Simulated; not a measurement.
Input:

Input:
```yaml
crystal:
  lattice:
    - [0.0, 3.3253569225, 3.3253569225]
    - [3.3253569225, 0.0, 3.3253569225]
    - [3.3253569225, 3.3253569225, 0.0]
  atoms:
    - { symbol: Hg, position: [0.0, 0.0, 0.0] }
    - { symbol: Te, position: [0.75, 0.75, 0.75] }
kpoints:
  mp_grid: { grid: [11, 11, 11] }
  band_path:
    path:
      - [[0.0, 0.0, 0.0], [0.5, 0.0, 0.5], [0.625, 0.25, 0.625]]  # Γ-X-U
      - [[0.375, 0.375, 0.75], [0.0, 0.0, 0.0], [0.5, 0.5, 0.5], [0.5, 0.25, 0.75], [0.5, 0.0, 0.5]]  # K-Γ-L-W-X
    npoints: 18
basis: { xc_grid: 2 }
hamiltonian:
  xc: pbe
  pseudopotentials: { paw: { folder: ./paw }, kind: paw }
scf:
  n_extra_bands: 8
  convergence: { dr2_threshold: 0.0000000001 }
  occupations: { method: gaussian, width: 0.05 }
checkpoint: { write: metal.run }
output:
  forces: true
  stress: true
  eigenvalues: true
  cutoff_correction: 700 eV
  dos:
    e_range: [-15.0, 12.0]
    de: 0.05
    nscf_kmesh: { grid: [16, 16, 16] }
    projected: { site_lists: { cell: [Hg, Te] } }
```

Output (shortened):

```
Pseudopotential: Hg, paw, valence charge 20
Pseudopotential: Te, paw, valence charge 16
Functional definition: PBE
Crystal: 2 atoms, lattice volume = 73.544 Å³
Basis set: ecut = 420 eV, 1459 PW (Γ), exchange–correlation on 64×64×64 points (8 copies of the dense FFT grid, shifted against one another)
Bands: 26, of which v1, the nominal top of the filled ones, is band 18 counted from 1 (17 counted from 0)
Symmetry: 24 space group operations
Space group: F-43m (ITA 216), of the structure as read, at distance tolerance 4.2e-5 Å
k-points: 56 of 1331 (time reversal used)
SCF iter   1: F=—  HF=-20796.046619 eV  |F-HF|=—  |Δ(HF+E_count)|=         —  Δρ=1.88e-2  dr2=3.70e-1  ethr=3.10e-3  ⟨swp⟩=7.4  Hψ=7824  notcnv=0  defer=23
preconditioner: auto → none
SCF iter   2: F=—  HF=-20795.973771 eV  |F-HF|=—  |Δ(HF+E_count)|=   7.28e-2  Δρ=9.54e-3  dr2=5.01e-2  ethr=1.03e-3  ⟨swp⟩=3.0  Hψ=2849  notcnv=0  defer=191
SCF iter   3: F=—  HF=-20795.962641 eV  |F-HF|=—  |Δ(HF+E_count)|=   1.11e-2  Δρ=4.27e-3  dr2=1.00e-2  ethr=1.39e-4  ⟨swp⟩=2.8  Hψ=2706  notcnv=0  defer=191
SCF iter   4: F=—  HF=-20795.962732 eV  |F-HF|=—  |Δ(HF+E_count)|=   9.16e-5  Δρ=1.65e-3  dr2=1.56e-3  ethr=2.78e-5  ⟨swp⟩=1.0  Hψ=1277  notcnv=0  defer=191
SCF iter   5: F=—  HF=-20795.962744 eV  |F-HF|=—  |Δ(HF+E_count)|=   1.20e-5  Δρ=3.29e-4  dr2=4.66e-5  ethr=4.34e-6  ⟨swp⟩=2.6  Hψ=1654  notcnv=0  defer=191
SCF iter   6: F=—  HF=-20795.962757 eV  |F-HF|=—  |Δ(HF+E_count)|=   1.28e-5  Δρ=5.58e-5  dr2=1.12e-6  ethr=1.29e-7  ⟨swp⟩=3.0  Hψ=2280  notcnv=0  defer=191
SCF iter   7: F=—  HF=-20795.962757 eV  |F-HF|=—  |Δ(HF+E_count)|=   2.18e-7  Δρ=1.42e-5  dr2=1.57e-7  ethr=3.10e-9  ⟨swp⟩=2.0  Hψ=1873  notcnv=0  defer=191
SCF iter   8: F=—  HF=-20795.962757 eV  |F-HF|=—  |Δ(HF+E_count)|=   4.50e-8  Δρ=1.38e-6  dr2=1.48e-9  ethr=4.35e-10  ⟨swp⟩=2.0  Hψ=1659  notcnv=0  defer=191
SCF iter   9: F=-20795.962757 eV  HF=-20795.962757 eV  |F-HF|=1.46e-11  |Δ(HF+E_count)|=   2.17e-9  Δρ=2.06e-7  dr2=3.12e-11  ethr=1.00e-12  ⟨swp⟩=13.9  Hψ=8546  notcnv=0
SCF 1 converged in 9 iterations: F = -20795.962757 eV  dr2 = 3.12e-11
NSCF: frozen V_eff on 110 k-points
NSCF: frozen V_eff on 145 k-points
SCF converged after 9 iterations
Free energy (F): -20795.962757 eV
Harris-Foulkes:  -20795.962757 eV  (|F-HF|=1.46e-11)
Internal energy: -20795.962691 eV  (E = F + TS)
E sigma→0 (E₀):  -20795.962724 eV
Entropy (-TS):   -0.000066 eV (-0.033 meV/atom)
Estimated correction to a cutoff of 700 eV: -0.002723 eV
Fermi energy:    7.424524 eV
--- Per-component energies (eV) ---
  E_band       = -807.471134
  E_kinetic    = 745.942118
  E_local      = -5336.522929  (includes V_loc(G=0)·N_el)
  E_nonlocal   = 148.361619
  E_hartree    = 2418.055557
  E_xc         = -331.754730
  E_vxc        = -350.081101  (∫ρ·V_xc dr)
  E_paw        = -14628.436398  (= ΣΔE_a)
  E_vpaw       = -851.282286  (= ΣTr[D̂ρ^β])
  E_aug_tail   = 0.000565  (compensation charges beyond the density's cutoff)
  E_ewald      = -3811.608493
  E_smearing   = -0.000066  (= −TS)
  E_closure    = 0.000000  (closes the sum)
  Σ components = -20795.962757   (vs F -20795.962757, Δ=0.00e0)
  [band-id]    e_kinetic+e_local+e_nonlocal+2·e_hartree+e_vxc+e_vpaw+e_augmentation_tail = -807.470901   (vs E_band -807.471134, Δ=2.33e-4)
--- Forces (eV/Å), atoms counted from 1 ---
  atom   1  Hg     0.00000000     0.00000000     0.00000000
  atom   2  Te     0.00000000     0.00000000     0.00000000
  max |Σ_I F_I| component: 6.48e-17 eV/Å
--- Stress (GPa, compression-positive) ---
        0.000026       0.000000       0.000000
        0.000000       0.000026       0.000000
        0.000000       0.000000       0.000026
  P = ⅓ Tr σ = 0.0000 GPa (0.000 kbar)
--- Band table (eV; the first three rows and the last of 56) ---
  k-point 0: bands = ["-107.2473", "-55.6070", "-55.6070", "-55.6070", "-29.0809", "-29.0809", "-29.0809", "-29.0760", "-29.0760", "-4.0067", "0.5213", "0.5213", "0.5213", "0.9539", "0.9539", "6.4855", "7.4075", "7.4075", "7.4075", "11.7952", "11.7952", …
  k-point 1: bands = ["-107.2473", "-55.6070", "-55.6070", "-55.6070", "-29.0810", "-29.0809", "-29.0809", "-29.0760", "-29.0760", "-3.9721", "0.5309", "0.5309", "0.5365", "0.9530", "0.9530", "5.9042", "7.3283", "7.3283", "7.8013", "11.6829", "11.9087", …
  k-point 2: bands = ["-107.2473", "-55.6070", "-55.6070", "-55.6070", "-29.0810", "-29.0809", "-29.0809", "-29.0760", "-29.0760", "-3.8770", "0.5558", "0.5558", "0.5920", "0.9521", "0.9521", "4.9597", "7.1314", "7.1314", "8.1577", "11.8157", "12.1713", …
  k-point 55: bands = ["-107.2473", "-55.6071", "-55.6071", "-55.6071", "-29.0811", "-29.0809", "-29.0806", "-29.0760", "-29.0758", "-3.3782", "0.7081", "0.7368", "0.9067", "0.9419", "1.4214", "2.4060", "5.0360", "5.4239", "10.2081", "11.9694", "12.8362", …
```

Cost: around 60 core-seconds (rough) on shared cores.

The cell was relaxed with PBE under the symmetry of its start. Spin–orbit coupling is left out wherever it is not named.

Potentials: the earlier of the program's two PAW sets.

The program is a plane-wave DFT code.
